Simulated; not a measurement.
GaNi$_{3}$N (anti-perovskite, space group No. 221), PBEsol (plane waves, PAW), all energies at zero smearing, with the estimated change up to a 700 eV cutoff added, with one set of potentials and settings (totals compare only within such a set). Cell of 5 atoms (1 Ga, 1 N, 3 Ni): -21537.691 eV.

| element | reference phase | E (eV/atom) |
|---|---|---|
| Ga | Cmce, 4 atoms in the cell | -3743.2073 |
| N | Pa-3, 8 atoms in the cell | -378.4910 |
| Ni | Fm-3m, 1 atoms in the cell, spin-polarised | -5804.9838 |

Formation energy per atom, worked out: (-21537.691 − 1×(-3743.2073) − 1×(-378.4910) − 3×(-5804.9838))/5 = -0.208 eV/atom (-20 kJ per mol of atoms), at 0 K, without zero-point energy or fitted corrections.

Space group Pm-3m (anti-perovskite). A made-up cell: these elements were put on the sites of a structure type; neither database checked (COD, Materials Project) lists it. Whether it is the stable phase at ambient conditions was not checked. Symmetry was held in the PBEsol relaxation; phonons show weakly imaginary modes. The workflow began spin-polarised and lost its moments. The references are the lowest solids computed at this level, not always the standard phases (solids in place of the gases).

Potentials: the earlier of the program's two PAW sets. The files were generated under PBE; for other functionals the program regenerates the frozen cores, and for LDA and PBEsol the local potential too.
